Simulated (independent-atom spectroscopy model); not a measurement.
Model calculation of the angle-resolved photoelectron peak ratio of a uniform film on a substrate, with effective attenuation lengths from TPP-2M inelastic mean free paths (nominal band gaps) corrected for elastic scattering by the single-scattering albedo, Dirac-Hartree-Slater cross sections, magic-angle geometry in the dipole approximation. Angles are from the surface normal. Film Au (19.03 g/cm³) on SiC (3.21 g/cm³), photon energy 9251.7 eV, peaks Au 3p3/2 (film) and Si 1s (substrate).

Attenuation lengths: 4.55 nm for the film peak in the film, 5.12 nm for the substrate peak in the film and 11.2 nm in the substrate.

Question: The model is R = R∞·[1 − exp(−d/(L_f cos θ))]/exp(−d/(L_s cos θ)), with L_f and L_s the lengths of the film and substrate peaks in the film, and R∞ = 2.941 the ratio of the two bulk signals. How thick is the film?

```
emission angle (°)  film/substrate ratio
                 0                 0.387
                10                 0.393
                20                 0.413
                30                 0.450
                40                 0.513
                45                 0.559
                50                 0.619
                55                 0.701
```

Answer: d = 0.57 nm. At normal emission 1 − exp(−d/L_f) = 0.118 and exp(−d/L_s) = 0.895, which gives R ≈ 0.387.
